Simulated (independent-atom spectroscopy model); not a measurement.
Simulated for a thin foil from relativistic binary-encounter-Bethe cross sections with tabulated yields, Coster-Kronig feeding and branching; no absorption or detector response. Only a fixed set of main lines is modelled (Kα, Kβ; from Sc Lℓ, Lη, Lα, Lβ1-4,6,15, Lγ1-3; from Gd Mα and Mβ, which are rough), and Siegbahn partners within 80 eV are merged at their weighted mean. Lines under 0.5 % are left out. Conditions: 200 keV beam, spectrum up to 20 keV.

Q: Which composition gives this spectrum?

| energy (keV) | relative intensity |
| --- | --- |
| 0.525 | 100.0 |
| 1.773 | 54.0 |
| 1.834 | 17.0 |
| 3.188 | 1.3 |
| 3.604 | 34.6 |
| 3.795 | 1.2 |
| 3.844 | 15.1 |
| 3.915 | 5.8 |
| 4.101 | 4.4 |
| 4.285 | 30.0 |
| 4.349 | 1.9 |
| 4.600 | 1.2 |
| 4.620 | 13.4 |
| 4.690 | 5.3 |
| 4.935 | 4.6 |
| 5.281 | 2.1 |
| 5.549 | 1.2 |
| 7.387 | 1.5 |
| 8.391 | 31.6 |
| 9.525 | 2.1 |
| 9.672 | 14.2 |
| 9.819 | 2.7 |
| 9.960 | 5.6 |
| 11.285 | 2.6 |
| 11.646 | 1.2 |

In this model the signal per atom, relative to the largest, is 0.309 for the peak at 0.525, 1.00 for the peak at 1.773, 0.640 for the peak at 3.604, 0.556 for the peak at 4.285.

A. Cs₂SbWO₁₂
B. Cs₂Sb₂WO₈
C. Cs₂SbW₂O₇
D. CsSbWO₆

A: D. Assignments: 0.525 O Kα1,2, 1.773 W Mα1,2, 1.834 W Mβ, 3.188 Sb Lℓ, 3.604 Sb Lα1,2, 3.795 Cs Lℓ, 3.844 Sb Lβ1, 3.915 Sb Lβ3,4, 4.101 Sb Lβ2,15, 4.285 Cs Lα1,2, 4.349 Sb Lγ1, 4.600 Sb Lγ2,3, 4.620 Cs Lβ1, 4.690 Cs Lβ3,4, 4.935 Cs Lβ2,15, 5.281 Cs Lγ1, 5.549 Cs Lγ2,3, 7.387 W Lℓ, 8.391 W Lα1,2, 9.525 W Lβ4, 9.672 W Lβ1, 9.819 W Lβ3, 9.960 W Lβ2,15, 11.285 W Lγ1, 11.646 W Lγ2,3. Intensity over signal per atom gives O 100.0/0.309 ≈ 320, W 54.0/1.00 ≈ 54, Sb 34.6/0.640 ≈ 54, Cs 30.0/0.556 ≈ 54, in the ratio 6 : 1 : 1 : 1.
